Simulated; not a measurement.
Relaxed Sb2Te3 (Bi2Te3 type, space group R-3m):

```yaml
crystal:
  lattice:
    - [2.13805, 1.23440, 9.94161]
    - [-2.13805, 1.23440, 9.94161]
    - [0.00000, -2.46881, 9.94161]
  atoms:
    - { symbol: Sb, position: [0.39906, 0.39906, 0.39906] }
    - { symbol: Sb, position: [0.60094, 0.60094, 0.60094] }
    - { symbol: Te, position: [0.00000, 0.00000, 0.00000] }
    - { symbol: Te, position: [0.21017, 0.21017, 0.21017] }
    - { symbol: Te, position: [0.78983, 0.78983, 0.78983] }
```

In this cell atom 5 (Te, nearest neighbour Sb at 3.005 Å; its periodic images, 4.28 Å or more away, move with it) is moved by s towards the nearest neighbour, unit vector (-0.711, 0.411, -0.570); all other atoms and the cell stay fixed.

The numbers are results of PBE-D3(BJ) (plane waves to 420 eV, PAW, scalar-relativistic), not measurements. k mesh 7×7×7 (Γ-centred), Fermi-Dirac smearing 0.05 eV. The energy includes the smearing's −TS. As the smearing reaches across the gap at some points, energies and forces of such displacements shift with the k mesh and the smearing. Sb2Te3 was relaxed with its symmetry unable to fall. Spin-orbit coupling is left out, though Sb and Te are heavy. ΔE is measured from the undisplaced structure. The last digit holds for this mesh only.

| s (Å) | ΔE (meV/cell) |
|---|---|
| -0.600 | 477.3 |
| -0.480 | 328.0 |
| -0.360 | 201.0 |
| -0.240 | 97.7 |
| -0.120 | 26.8 |
| 0.000 | 0.0 |
| 0.120 | 32.2 |
| 0.240 | 142.8 |
| 0.360 | 359.0 |
| 0.480 | 723.7 |
| 0.600 | withheld |

Task: Fit a polynomial form (powers 2, 3, 4) to the given rows and predict ΔE at s = 0.600.

Result: Least squares on the 10 given rows: ΔE = (2047)·s² + (1783)·s³ + (978.8)·s⁴, in meV/cell with s in Å; root-mean-square residual 2.55 meV/cell. At 0.600 the fit gives 1248.9 meV/cell; the calculation gives 1306.8 meV/cell, so the extrapolation is off by -57.9 (-4.4 %). The quadratic term alone would give 736.9 meV/cell.

(A displaced cell: forces are minus the slopes of the energy, force constants its curvatures, and phonons follow from these.)
